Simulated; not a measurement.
Understanding AcBi (CsCl-type structure) from first principles

The computed numbers are results of PBE, scalar-relativistic (no spin polarisation) in a plane-wave PAW code at 600 eV, Γ-centred 8×8×8 mesh, 0.05 eV Gaussian smearing; PAW files: the program's generated set soft_2.

This is a trial structure made by placing the elements on a prototype's sites, so it needn't be the stable form.

The relaxed structure (symmetry read at 0.01 Å). It takes space group Pm-3m (No. 221, cubic). The conventional cell has a = 4.184 Å, b = 4.184 Å, c = 4.184 Å, α = 90.00°, β = 90.00°, γ = 90.00°. Ac (site symmetry m-3m) has 8 Bi at 3.62 Å as nearest neighbours. Bi (site symmetry m-3m) is surrounded by 8 Ac at 3.62 Å. (Neighbours are counted to 15 % beyond the shortest distance.)

Question: Should it be a metal or an insulator?

Answer: Formal charges Ac³⁺, Bi³⁻ balance and leave closed shells on every ion, yet the run finds no gap: the anions' valence bands overlap the cations' empty bands by 0.5 eV on the mesh. A better functional would shrink the overlap, but with one this large it would likely leave a semimetal or metal.

Question: How ionic is it?

Answer: Bader charges against formal ones: Ac +1.41 (+3), Bi −1.41 (−3). The cations give up 47 % of the formal charge; Bader charges stay under formal ones because the anions' density reaches into the cations' basins, the more so the higher the formal charge and the softer the anion.

Question: How stiff is it, in energy terms?

Answer: B0·V0 = 45.7 GPa × 36.61 Å³ = 10.44 eV/atom sets the scale: near the minimum ΔE ≈ ½ B0 V0 x², with x = V/V0 − 1, and a pressure of 0.5 GPa squeezes the volume by about 1 %. At the ends of the curve: x = −5.5 % predicts 15.8 meV/atom and the run gives 17.5; x = +10.0 % predicts 52.2 meV/atom and the run gives 43.9. The curve is steeper than the parabola on the compressed side and flatter on the expanded side: the bulk modulus rises with pressure.

All results together:

```
Volume                                                : 36.61 Å³/atom
Band gap                                              : zero (metallic)
Density of states at the Fermi level                  : 0.41 states/(eV·atom)
Bader charges                                         : Ac 1.41; Bi -1.41 e
f electrons (orthogonalised atomic orbitals)          : Ac 0.41
Formation energy from the elements (0 K, uncorrected) : -0.80 eV/atom
Bulk modulus (Birch–Murnaghan)                        : 46 GPa
Pressure derivative B0′                               : 4.5
```

These numbers lack spin–orbit coupling.

Time and hardware: 8 of the runs behind this (PBE single point; inputs of 2 atoms) needed 10 to 49 s of wall time each (median 13 s), on 2 threads (processor not recorded). Launch command: `dft run input.yaml --threads 2 --pin off --max-ram 2662MiB --backend cpu --events-out ev --progress --plain --runs-dir out`. The program was a development build.
